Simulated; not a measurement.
Crystals of one space group, with the same sites and like axis ratios (P-6m2), relaxed and computed with an electronic-structure code at the r²SCAN level (PAW).

| crystal | a (Å) | V (Å³/atom) | ΔH_f (eV/atom) | B₀ by P(V) fit (GPa) | spin order, net moment (μB/atom) |
|---|---|---|---|---|---|
| V2GeB2 | 3.004 | 10.44 | -0.62 | 215 | moments vanished |
| Nb2GeB2 | 3.178 | 12.37 | -0.66 | 222 | not spin-polarised |
| GeB2Mo2 | … | … | … | … | not spin-polarised |
| GeB2W2 | 3.138 | 11.52 | -0.07 | 267 | not spin-polarised |

Problem. Some entries are withheld; supply them.

Solution. 
- GeB2Mo2, a (Å): 3.134
- GeB2Mo2, V (Å³/atom): 11.49
- GeB2Mo2, ΔH_f (eV/atom): -0.31
- GeB2Mo2, B₀ by P(V) fit (GPa): 248

Typed or built starts, not in the databases checked: V2GeB2, P-6m2 (V on 2h, Ge on 1a, B on 1b, B on 1f); Nb2GeB2, P-6m2 (Nb on 2h, Ge on 1a, B on 1b, B on 1f); GeB2Mo2, P-6m2 (Mo on 2h, Ge on 1a, B on 1b, B on 1f); GeB2W2, P-6m2 (W on 2h, Ge on 1a, B on 1b, B on 1f). Began spin-polarised and lost the moments: V2GeB2, P-6m2 (V on 2h, Ge on 1a, B on 1b, B on 1f). All cells were relaxed under the symmetry of their starts (and spin orders); stability against distortions was not tested throughout. Named crystals with no word on spin ran without spin polarisation. Scalar-relativistic: spin–orbit coupling is off unless named, which matters more the heavier the elements.

Potentials: the earlier of the program's two PAW sets. The files were generated under PBE; for other functionals the program regenerates the frozen cores, and for LDA and PBEsol the local potential too.

Formation energies count from the lowest solids of the elements computed at the same level, not from gases.
